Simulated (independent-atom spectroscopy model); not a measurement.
## Angle-resolved photoemission from 17 nm HfN on GaN

Simulated: angle-resolved photoelectron peak ratio of a uniform film on a substrate, with effective attenuation lengths from TPP-2M inelastic mean free paths (nominal band gaps) corrected for elastic scattering by the single-scattering albedo, Dirac-Hartree-Slater cross sections, magic-angle geometry in the dipole approximation. Angles are from the surface normal. Film HfN (12.84 g/cm³) on GaN (6.15 g/cm³), photon energy 5414.7 eV, peaks Hf 3d5/2 (film) and Ga 2s (substrate).

Attenuation lengths: 3.79 nm for the film peak in the film, 4.11 nm for the substrate peak in the film and 5.36 nm in the substrate.

The ratio is R = R∞·[1 − exp(−d/(L_f cos θ))]/exp(−d/(L_s cos θ)), with L_f and L_s the first two lengths and R∞ = 2.366 the ratio of the bulk signals, which holds the third.

| emission angle (°) | film/substrate ratio |
| --- | --- |
| 0 | 146 |
| 10 | 156 |
| 20 | 191 |
| 30 | 279 |
